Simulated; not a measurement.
Simulated powder pattern, Cu Kα, λ = 1.54184 Å (kinematic, ideal powder, no thermal factors, no anomalous dispersion; the 30 strongest lines at most, above 1 %, up to 2θ = 90°):

| 2θ (°) | d (Å) | I/Imax (%) |
|---|---|---|
| 25.84 | 3.448 | 33 |
| 25.87 | 3.444 | 100 |
| 31.84 | 2.811 | 46 |
| 41.45 | 2.179 | 37 |
| 45.58 | 1.990 | 30 |
| 45.65 | 1.987 | 16 |
| 53.12 | 1.724 | 3.5 |
| 53.19 | 1.722 | 17 |
| 53.21 | 1.721 | 29 |
| 63.28 | 1.470 | 8.2 |
| 66.49 | 1.406 | 19 |
| 66.54 | 1.405 | 5.2 |
| 72.54 | 1.303 | 8.0 |
| 72.59 | 1.302 | 5.5 |
| 72.65 | 1.301 | 6.9 |
| 72.67 | 1.301 | 5.7 |
| 75.66 | 1.257 | 7.2 |
| 81.50 | 1.181 | 10 |
| 84.24 | 1.149 | 1.1 |
| 84.37 | 1.148 | 5.1 |

The pattern belongs to a structure relaxed with the unnamed program at the PBEsol level (PAW).

Q: Pick the material that matches.
A. Ge2BSb, R3m (B on 3a, Sb on 3a, Ge on 3a, Ge on 3a)
B. B2Ir, P6/mmm (Ir on 1a, B on 2d)
C. La2O3, La2O3 or Ni2Al3 type
D. LaB2, MoSi2 or CaC2 type

A: D, LaB2, MoSi2 or CaC2 type

Q: Give the lattice parameters.

A: a = 3.975 Å, c = 6.897 Å.

Space group I4/mmm (MoSi2 or CaC2 type). The start of the workflow was typed in or built on a structure type; neither database checked (COD, Materials Project) lists it. Its standing as an ambient phase is unchecked. Symmetry was held in the PBEsol relaxation; whether a distortion lowers the energy is not shown. Its formation energy is positive at this level, so the cell may be metastable or incomplete. Scalar-relativistic: spin–orbit coupling is off unless named, which matters more the heavier the elements.

Potentials: the earlier of the program's two PAW sets. The files were generated under PBE; for other functionals the program regenerates the frozen cores, and for LDA and PBEsol the local potential too.
